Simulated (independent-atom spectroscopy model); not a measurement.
# Microprobe k-ratios of Ca₂HN

Material: Ca₂HN, density 2.433 g/cm³ (from a cell in the Crystallography Open Database). k-ratios are calculated against notional pure-element standards by Monte Carlo with 8000 tracks; absorption is included, secondary fluorescence is not, and H to Be give no line. Absorption of lines under 1 keV comes from tables that are poor there, so their k-ratios are uncertain by tens of per cent; lines near an edge of the matrix are ill-defined too.

Beam 10 keV at normal incidence, take-off angle 40°.

```tsv
line	mass share (%)	k-ratio	k / mass fraction	escaping fraction	mean depth (nm)
Ca Kα	84.2	0.800	0.95	0.99	270
N Kα	14.7	0.0237	0.16	0.11	380
```

Run: 0.63 s of CPU time on 1 thread of Intel(R) Xeon(R) Processor @ 2.60GHz (shared host), peak memory 0.87 GiB. The time includes the standards where they had not yet been cached.
